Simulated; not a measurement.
Input:

Input:
```yaml
crystal:
  lattice:
    - [-2.0672408503, 2.0672408503, 4.9696200539]
    - [2.0672408503, -2.0672408503, 4.9696200539]
    - [2.0672408503, 2.0672408503, -4.9696200539]
  atoms:
    - { symbol: Y, position: [0.0, 0.0, 0.0] }
    - { symbol: Si, position: [0.6168991116, 0.6168991116, 0.0] }
    - { symbol: Si, position: [0.3831008884, 0.3831008884, 0.0] }
    - { symbol: Pd, position: [0.75, 0.25, 0.5] }
    - { symbol: Pd, position: [0.25, 0.75, 0.5] }
kpoints:
  mp_grid: { grid: [14, 14, 14] }
hamiltonian:
  xc: r2scan
  pseudopotentials: { paw: { folder: ./paw }, kind: paw }
scf:
  occupations: { method: gaussian, width: 0.05 }
relax:
  f_tol: 0.01
  max_steps: 60
  cell: { stress_tol: 0.015 }
output: { eigenvalues: true }
```

Output (shortened):

```
Pseudopotential: Y, paw, valence charge 11
Pseudopotential: Si, paw, valence charge 4
Pseudopotential: Pd, paw, valence charge 18
Functional definition: r2SCAN
Crystal: 5 atoms, lattice volume = 84.950 Å³
Basis set: ecut = 500 eV, 2155 PW (Γ), exchange–correlation on 180×180×180 points (64 copies of the dense FFT grid, shifted against one another)
Bands: 33, of which v1, the nominal top of the filled ones, is band 28 counted from 1 (27 counted from 0)
Symmetry: 16 space group operations
Space group: I4/mmm (ITA 139), of the structure as read, at distance tolerance 4.4e-5 Å
k-points: 244 of 2744
SCF iter   1: F=—  HF=-19132.241498 eV  |F-HF|=—  |Δ(HF+E_count)|=         —  Δρ=3.15e-1  dr2=1.71e2  dr2_τ=4.55e0  ethr=3.10e-3  ⟨swp⟩=6.2  Hψ=33636  notcnv=0
preconditioner: auto → Kerker (q_TF=auto, 2.538 Å⁻¹)
SCF iter   2: F=—  HF=-19114.599371 eV  |F-HF|=—  |Δ(HF+E_count)|=    1.76e1  Δρ=1.21e-1  dr2=1.02e1  dr2_τ=5.52e0  ethr=3.10e-3  ⟨swp⟩=4.3  Hψ=23724  notcnv=0  defer=203
SCF iter   3: F=—  HF=-19114.325462 eV  |F-HF|=—  |Δ(HF+E_count)|=   2.74e-1  Δρ=3.67e-2  dr2=9.57e-1  dr2_τ=5.51e-2  ethr=3.10e-3  ⟨swp⟩=2.8  Hψ=18130  notcnv=0  defer=255
SCF iter   4: F=—  HF=-19114.354062 eV  |F-HF|=—  |Δ(HF+E_count)|=   2.86e-2  Δρ=9.83e-3  dr2=2.51e-1  dr2_τ=1.79e-2  ethr=1.74e-3  ⟨swp⟩=3.2  Hψ=17540  notcnv=0  defer=241
SCF iter   5: F=—  HF=-19114.322151 eV  |F-HF|=—  |Δ(HF+E_count)|=   3.19e-2  Δρ=4.65e-3  dr2=4.96e-2  dr2_τ=1.36e-3  ethr=4.57e-4  ⟨swp⟩=2.5  Hψ=10259  notcnv=0  defer=241
SCF iter   6: F=—  HF=-19114.315954 eV  |F-HF|=—  |Δ(HF+E_count)|=   6.20e-3  Δρ=1.29e-3  dr2=4.32e-3  dr2_τ=8.19e-5  ethr=9.02e-5  ⟨swp⟩=2.5  Hψ=10242  notcnv=0  defer=241
SCF iter   7: F=—  HF=-19114.315570 eV  |F-HF|=—  |Δ(HF+E_count)|=   3.84e-4  Δρ=3.65e-4  dr2=3.14e-4  dr2_τ=1.21e-5  ethr=7.86e-6  ⟨swp⟩=2.0  Hψ=10456  notcnv=0  defer=240
SCF iter   8: F=—  HF=-19114.315561 eV  |F-HF|=—  |Δ(HF+E_count)|=   8.74e-6  Δρ=8.43e-5  dr2=1.24e-5  dr2_τ=2.60e-7  ethr=5.71e-7  ⟨swp⟩=2.0  Hψ=12176  notcnv=0  defer=240
SCF iter  10: F=-19114.315628 eV  HF=-19114.315628 eV  |F-HF|=1.61e-8  |Δ(HF+E_count)|=   3.65e-7  Δρ=4.94e-6  dr2=3.44e-8  dr2_τ=3.05e-9  ethr=1.82e-10  ⟨swp⟩=9.6  Hψ=42401  notcnv=0
SCF 1 converged in 10 iterations: F = -19114.315628 eV  dr2 = 3.44e-8
relax step   1: F+E_penalty+E_count = -19114.31562796 eV  Δ(F+E_penalty+E_count) = +0.000e0 eV  max|allowed force component| = 4.884e-3 eV/Å  Δτ_max = 0.0000 Å  P = -0.042 GPa  Ω = 84.950 Å³  (10 SCF iters, dr2 threshold 1.00e-7 eV, accepted)
Crystal: 5 atoms, lattice volume = 84.933 Å³
iter 1 solved again at ethr=9.24e-9 eV; its pass at ethr=3.10e-3 eV (dr2=5.08e-6 eV) is discarded
SCF iter   1: F=—  HF=-19114.315630 eV  |F-HF|=—  |Δ(HF+E_count)|=         —  Δρ=7.39e-5  dr2=4.34e-6  dr2_τ=1.87e-5  ethr=9.24e-9  ⟨swp⟩=3.2  Hψ=40139  notcnv=0
preconditioner: auto → Kerker (q_TF=auto, 2.538 Å⁻¹)
SCF iter   2: F=—  HF=-19114.315657 eV  |F-HF|=—  |Δ(HF+E_count)|=   2.73e-5  Δρ=4.28e-5  dr2=1.02e-6  dr2_τ=1.14e-7  ethr=7.89e-9  ⟨swp⟩=2.1  Hψ=13810  notcnv=0
SCF iter   3: F=—  HF=-19114.315657 eV  |F-HF|=—  |Δ(HF+E_count)|=   8.81e-8  Δρ=2.33e-5  dr2=3.47e-7  dr2_τ=1.37e-8  ethr=1.85e-9  ⟨swp⟩=1.8  Hψ=10574  notcnv=0
SCF iter   4: F=-19114.315658 eV  HF=-19114.315658 eV  |F-HF|=8.00e-11  |Δ(HF+E_count)|=   6.06e-8  Δρ=4.29e-6  dr2=1.50e-8  dr2_τ=9.24e-10  ethr=4.32e-11  ⟨swp⟩=3.0  Hψ=33101  notcnv=0
SCF 2 converged in 4 iterations: F = -19114.315658 eV  dr2 = 1.50e-8
relax step   2: F+E_penalty+E_count = -19114.31565755 eV  Δ(F+E_penalty+E_count) = -2.960e-5 eV  max|allowed force component| = 2.969e-3 eV/Å  Δτ_max = 0.0005 Å  P = -0.001 GPa  Ω = 84.933 Å³  energy of the carried Pulay correction = +1.072e-5 eV  (4 SCF …
Crystal: 5 atoms, lattice volume = 84.933 Å³
iter 1 solved again at ethr=1.26e-7 eV; its pass at ethr=3.10e-3 eV (dr2=6.95e-5 eV) is discarded
SCF iter   1: F=—  HF=-19114.315582 eV  |F-HF|=—  |Δ(HF+E_count)|=         —  Δρ=4.77e-6  dr2=1.62e-8  dr2_τ=2.26e-9  ethr=1.26e-7  ⟨swp⟩=3.3  Hψ=54550  notcnv=0
preconditioner: auto → Kerker (q_TF=auto, 2.538 Å⁻¹)
SCF iter   2: F=—  HF=-19114.315647 eV  |F-HF|=—  |Δ(HF+E_count)|=   6.49e-5  Δρ=2.85e-6  dr2=8.34e-9  dr2_τ=4.28e-10  ethr=2.95e-11  ⟨swp⟩=2.8  Hψ=15389  notcnv=0
SCF iter   3: F=—  HF=-19114.315647 eV  |F-HF|=—  |Δ(HF+E_count)|=   2.14e-9  Δρ=1.22e-6  dr2=1.78e-9  dr2_τ=2.65e-10  ethr=1.52e-11  ⟨swp⟩=2.3  Hψ=11321  notcnv=0
SCF iter   4: F=—  HF=-19114.315647 eV  |F-HF|=—  |Δ(HF+E_count)|=  7.64e-11  Δρ=5.08e-7  dr2=2.15e-10  dr2_τ=1.19e-11  ethr=3.24e-12  ⟨swp⟩=2.0  Hψ=11648  notcnv=0
SCF iter   5: F=—  HF=-19114.315647 eV  |F-HF|=—  |Δ(HF+E_count)|=  3.27e-11  Δρ=1.32e-7  dr2=1.34e-11  dr2_τ=1.46e-12  ethr=1.00e-12  ⟨swp⟩=2.0  Hψ=11465  notcnv=0
SCF iter   6: F=-19114.315647 eV  HF=-19114.315647 eV  |F-HF|=0.00e0  |Δ(HF+E_count)|=  1.82e-11  Δρ=3.96e-8  dr2=1.46e-12  dr2_τ=2.68e-14  ethr=1.00e-12  ⟨swp⟩=5.2  Hψ=33496  notcnv=0
SCF 3 converged in 6 iterations: F = -19114.315647 eV  dr2 = 1.46e-12
relax step   3: F+E_penalty+E_count = -19114.31564702 eV  Δ(F+E_penalty+E_count) = +1.053e-5 eV  max|allowed force component| = 2.943e-3 eV/Å  Δτ_max = 0.0000 Å  P = -0.002 GPa  Ω = 84.933 Å³  stress off target by 8.08e-3 GPa  SCF on the basis re-selected at …
basis re-selected at this cell: Δ(F+E_penalty+E_count) = +1.053e-5 eV, ΔP =  0.000 GPa vs the last step
the relaxation is at rest under the 16 symmetry operations that the run kept from its start: a minimum is not shown …
SCF converged after 6 iterations
Free energy (F): -19114.315647 eV
Harris-Foulkes:  -19114.315647 eV  (|F-HF|=0.00e0)
Internal energy: -19114.312801 eV  (E = F + TS)
E sigma→0 (E₀):  -19114.314224 eV
Entropy (-TS):   -0.002846 eV (-0.569 meV/atom)
Fermi energy:    14.288044 eV
--- Per-component energies (eV) ---
  E_band       = -555.340430
  E_kinetic    = 1301.922081
  E_local      = -6168.470552  (includes V_loc(G=0)·N_el)
  E_nonlocal   = 807.708271
  E_hartree    = 2554.045906
  E_xc         = -544.234081
  E_vxc        = -719.685540  (∫ρ·V_xc dr)
  E_paw        = -11532.050684  (= ΣΔE_a)
  E_vpaw       = -931.268962  (= ΣTr[D̂ρ^β])
  E_aug_tail   = 0.000354  (compensation charges beyond the density's cutoff)
  E_vtau       = 46.362113  (kinetic-family band-sum trace: ∫τ·v_τ [+ j·A + Jᵃ·Aᵃ] dr)
  E_ewald      = -5532.023110
  E_core_change = -1.210985  (= ΣΔE_core)
  E_smearing   = -0.002846  (= −TS)
  E_closure    =  0.000000  (closes the sum)
  Σ components = -19114.315647   (vs F -19114.315647, Δ=0.00e0)
  [band-id]    e_kinetic+e_local+e_nonlocal+2·e_hartree+e_vxc+e_vpaw+e_augmentation_tail+e_vtau = -555.340423   (vs E_band -555.340430, Δ=7.30e-6)
--- Forces (eV/Å), atoms counted from 1 ---
  atom   1  Y      0.00000000     0.00000000     0.00000000
  atom   2  Si     0.00000000     0.00000000     0.00294318
  atom   3  Si     0.00000000     0.00000000    -0.00294318
  atom   4  Pd     0.00000000     0.00000000     0.00000000
  atom   5  Pd     0.00000000     0.00000000     0.00000000
  max |Σ_I F_I| component: 6.94e-17 eV/Å
--- Stress (GPa, compression-positive) ---
        0.001721       0.000000       0.000000
        0.000000       0.001721       0.000000
        0.000000       0.000000      -0.008082
  P = ⅓ Tr σ = -0.0015 GPa (-0.015 kbar)
--- Band table (eV; the first three rows and the last of 244) ---
  k-point 0: bands = ["-73.2293", "-73.2112", "-38.1826", "-38.1826", "-38.1354", "-38.1102", "-38.0694", "-38.0694", "-29.8842", "-9.2590", "-9.1880", "-9.1880", "2.9965", "6.2708", "7.7157", "8.9635", "8.9635", "9.0906", "10.8640", "10.8640", "10.9336", …
  k-point 1: bands = ["-73.2288", "-73.2116", "-38.1833", "-38.1765", "-38.1347", "-38.1108", "-38.0758", "-38.0689", "-29.8839", "-9.2582", "-9.1930", "-9.1916", "3.0810", "6.2982", "7.8008", "8.8431", "9.0181", "9.1878", "10.4517", "10.8398", "11.1353", …
  k-point 2: bands = ["-73.2276", "-73.2129", "-38.1853", "-38.1593", "-38.1329", "-38.1125", "-38.0936", "-38.0673", "-29.8828", "-9.2560", "-9.2065", "-9.2018", "3.3171", "6.3736", "8.0173", "8.6444", "9.1764", "9.3695", "10.0896", "10.6561", "11.0460", …
  k-point 243: bands = ["-73.2293", "-73.2112", "-38.1826", "-38.1826", "-38.1356", "-38.1101", "-38.0694", "-38.0694", "-29.8835", "-9.2726", "-9.1865", "-9.1865", "3.9729", "4.7789", "7.9406", "8.9849", "8.9849", "9.1251", "9.8444", "10.5413", "10.6071", …
--- Relaxed structure (2 steps of the walk, 2 accepted, 1 SCFs on fresh bases) ---
  F+E_penalty+E_count = -19114.31564702 eV   max|allowed force component| = 2.943e-3 eV/Å   (the final SCF, on the basis selected at the relaxed cell)
  cell:  # Å, volume = 84.9325 Å³
    - [-2.0676260196564558, 2.0676260196564558, 4.966725681537465]
    - [2.0676260196564558, -2.0676260196564558, 4.966725681537465]
    - [2.0676260196564558, 2.0676260196564558, -4.966725681537465]
  atoms:
    - { symbol: Y, position: [0.0, 0.0, 0.0] }
    - { symbol: Si, position: [0.6169493057553906, 0.6169493057553906, 0.0] }
    - { symbol: Si, position: [0.3830506942446095, 0.3830506942446095, 0.0] }
    - { symbol: Pd, position: [0.75, 0.25000000000000006, 0.5] }
    - { symbol: Pd, position: [0.25000000000000006, 0.75, 0.5] }
```

Cost: roughly 3 core-minutes on shared cores.

The first step of the workflow began from a Materials Project structure, measured or hypothetical; the Crystallography Open Database files this formula in space group No. 139, but the cells were not matched. Its standing as an ambient phase is unchecked. The r²SCAN relaxation kept the symmetry of its start; whether a distortion lowers the energy is not shown. No spin polarisation was allowed. Scalar-relativistic: spin–orbit coupling is off unless named, which matters more the heavier the elements.

Potentials: the earlier of the program's two PAW sets. The files were generated under PBE; for other functionals the program regenerates the frozen cores, and for LDA and PBEsol the local potential too.

The program is a plane-wave DFT code.
